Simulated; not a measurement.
TiB2 in space group P6/mmm (No. 191; Ti on 1a, B on 2d) at seven volumes, PBEsol in a plane-wave PAW code, shape and atoms relaxed at each. One row is withheld.

```json
[
 {"V (Å³/atom)": "7.617", "P (GPa)": "?"},
 {"V (Å³/atom)": "7.868", "P (GPa)": "18.38"},
 {"V (Å³/atom)": "8.119", "P (GPa)": "8.50"},
 {"V (Å³/atom)": "8.370", "P (GPa)": "-0.02"},
 {"V (Å³/atom)": "8.621", "P (GPa)": "-7.38"},
 {"V (Å³/atom)": "8.872", "P (GPa)": "-13.73"},
 {"V (Å³/atom)": "9.124", "P (GPa)": "-19.22"}
]
```

Problem. Fit the shown pressures and predict the withheld one.

Solution. Third-order Birch–Murnaghan: P = (3/2)B₀(x^(7/2) − x^(5/2))[1 + (3/4)(B′ − 4)(x − 1)] with x = (V₀/V)^(2/3). Least squares on the six rows gives V₀ = 8.369 Å³/atom, B₀ = 263.7 GPa, B′ = 3.92. At V = 7.617, x = 1.0648 and P = 29.86 GPa. The run itself gave 29.83 GPa.

The cell was relaxed with PBEsol under the symmetry of its start. No spin polarisation was allowed.

Potentials: the earlier of the program's two PAW sets. The files were generated under PBE; for other functionals the program regenerates the frozen cores, and for LDA and PBEsol the local potential too.
